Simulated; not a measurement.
YCl:
```yaml
crystal:
  lattice:
    - [1.86761, 1.07827, 9.38573]
    - [-1.86761, 1.07827, 9.38573]
    - [0.00000, -2.15653, 9.38573]
  atoms:
    - { symbol: Cl, position: [0.38769, 0.38769, 0.38769] }
    - { symbol: Cl, position: [0.61231, 0.61231, 0.61231] }
    - { symbol: Y, position: [0.21731, 0.21731, 0.21731] }
    - { symbol: Y, position: [0.78269, 0.78269, 0.78269] }
```

Relaxed with r²SCAN+D4. Special points in fractions of this cell's reciprocal vectors: Γ (0.000, 0.000, 0.000); T (0.500, 0.500, 0.500); H2 (0.825, 0.175, 0.500); H0 (0.500, -0.175, 0.175); L (0.500, 0.000, 0.000); S0 (0.338, -0.338, 0.000); S2 (0.662, 0.000, 0.338); F (0.500, 0.000, 0.500).

Question: List the band energies nearest the Fermi level at these points for DFT-r²SCAN+D4 with PAW potentials.

Answer: In eV from the Fermi level; about four levels below and three above (degenerate sets whole), none deeper than 8.9 eV; points with the same levels are listed once.

```json
[
 {"k": "Γ", "below": "-4.40 -4.40 -2.32 -0.03", "above": "1.99 1.99 2.02"},
 {"k": "T", "below": "-4.42 -4.42 -1.99 -0.30", "above": "1.96 1.96 1.97"},
 {"k": "H2", "below": "-4.96 -4.96 -0.39 -0.05 -0.02", "above": "2.55 2.70 3.10"},
 {"k": "L", "below": "-4.70 -0.56 -0.34 -0.02", "above": "1.23 2.78 4.33"},
 {"k": "S0", "below": "-4.95 -0.39 -0.05 -0.03", "above": "2.57 2.70 3.09"},
 {"k": "F", "below": "-4.67 -0.65 -0.25 -0.08", "above": "1.33 2.74 4.73"}
]
```

Space group R-3m. The workflow started from an entry of the Crystallography Open Database (COD). Its standing as an ambient phase is unchecked. The cell was relaxed with r²SCAN+D4 under the symmetry of its start; its stability against distortions is not shown here. No spin polarisation was allowed. Spin–orbit coupling is left out wherever it is not named.

Potentials: the later of the program's two PAW sets.
